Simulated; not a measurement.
Formation energies at 0 K from r²SCAN in a plane-wave PAW code, against the elements in the same set-up, with no fitted corrections:

| phase | ΔH_f (eV/atom) |
|---|---|
| InPd2, Pnma (In on 4c, Pd on 4c, Pd on 4c) | -0.574 |
| In3Pd2, La2O3 or Ni2Al3 type | -0.561 |

Task: Is In3Pd5, Pbam (Pearson symbol oP16) stable against these phases and the elements? Estimate its formation energy too.

Result: Its ΔH_f is -0.586 eV/atom. The lowest competing mixture is 0.84 InPd2 + 0.16 In3Pd2 (fractions of atoms) at -0.572 eV/atom, so it lies 15 meV/atom below it and is stable within this set. The full set behind this holds at least three quarters of the ordered compounds of these elements in the selection from the Crystallography Open Database that was checked; others could change the result. Above all, the well-known CsCl-type InPd, whose composition lies between InPd2 and In3Pd2, is not among the phases compared here; a mixture of InPd2 and InPd could lie lower, so stability against it remains open.

Standing as an ambient phase not checked: In3Pd5, Pbam (Pearson symbol oP16); InPd2, Pnma (In on 4c, Pd on 4c, Pd on 4c); In3Pd2, La2O3 or Ni2Al3 type. All cells were relaxed under the symmetry of their starts (and spin orders); stability against distortions was not tested throughout. Rows with no word on spin ran without spin polarisation. Scalar-relativistic: spin–orbit coupling is off unless named, which matters more the heavier the elements.

Potentials: the earlier of the program's two PAW sets.

Formation energies count from the lowest solids of the elements computed at the same level, not from gases.
